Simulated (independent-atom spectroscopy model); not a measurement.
## X-ray reflectivity of Ta / MoSe₂ / HfN / Ag / Si

Simulated: specular X-ray reflectivity by Parratt recursion with Névot-Croce roughness and Henke factors; no beam divergence or background; θ is the grazing angle of incidence, not 2θ. Photon energy 8047.8 eV; layers from the top.

| layer | density (g/cm³) | thickness (nm) | roughness of its top (nm) |
| --- | --- | --- | --- |
| Ta | 16.03 | 4.79 | 0.35 |
| MoSe₂ | 6.26 | 13.2 | 0.82 |
| HfN | 12.74 | 9.81 | 0.57 |
| Ag | 9.77 | 4.6 | 0.39 |
| Si | 2.33 | substrate | 0.64 |

(θ (°), log₁₀ R): (0.080, -0.01), (0.110, -0.02), (0.140, -0.02), (0.170, -0.03), (0.200, -0.03), (0.230, -0.04), (0.260, -0.05), (0.290, -0.06), (0.320, -0.08), (0.350, -0.11), (0.380, -0.35), (0.410, -0.20), (0.440, -0.17), (0.470, -0.33), (0.500, -0.82), (0.530, -0.67), (0.560, -0.75), (0.590, -0.75), (0.620, -0.71), (0.650, -0.87), (0.680, -1.23), (0.710, -1.41), (0.740, -1.42), (0.770, -1.63), (0.800, -1.76), (0.830, -1.60), (0.860, -1.61), (0.890, -1.94), (0.920, -2.82), (0.950, -2.71), (0.980, -2.41), (1.010, -2.67), (1.040, -2.96), (1.070, -2.56), (1.100, -2.45), (1.130, -2.79), (1.160, -3.92), (1.190, -2.96), (1.220, -2.58), (1.250, -2.60), (1.280, -2.82), (1.310, -2.92), (1.340, -2.83), (1.370, -2.89), (1.400, -3.19), (1.430, -3.32), (1.460, -3.04), (1.490, -2.93), (1.520, -3.02), (1.550, -3.21)

The reflectivity stays below one half from 0.47° on. Away from its ends the grid shows 9 minima deeper than 0.02 in log₁₀ R, and log₁₀ R is -3.2 at 1.55°.
